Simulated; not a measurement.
PbS:
```
CELL_PARAMETERS angstrom
      4.12359     0.00000     0.00000
     -2.06180     3.57113     0.00000
      0.00000     0.00000     7.33336
ATOMIC_POSITIONS crystal
  Pb 0.00000 0.00000 0.00000
  Pb 0.00000 0.00000 0.50000
  S  0.33333 0.66667 0.25000
  S  0.66667 0.33333 0.75000
```

Relaxed with r²SCAN.

Q: Give charges and volumes of the independent atoms from Bader basins, plane-wave PAW r²SCAN.

A: 

| atom | Bader charge (e) | Bader volume (Å³) |
|---|---|---|
| Pb1 | +1.05 | 24.6 |
| S3 | -1.05 | 29.4 |

Space group P6_3/mmc (NiAs type). The start of the workflow was typed in or built on a structure type; neither database checked (COD, Materials Project) lists it. It is not the phase usual at ambient conditions (space group No. 225). The cell was relaxed with r²SCAN under the symmetry of its start; its stability against distortions is not shown here. Spin–orbit coupling is left out wherever it is not named.

Potentials: the earlier of the program's two PAW sets. The files were generated under PBE; for other functionals the program regenerates the frozen cores, and for LDA and PBEsol the local potential too.
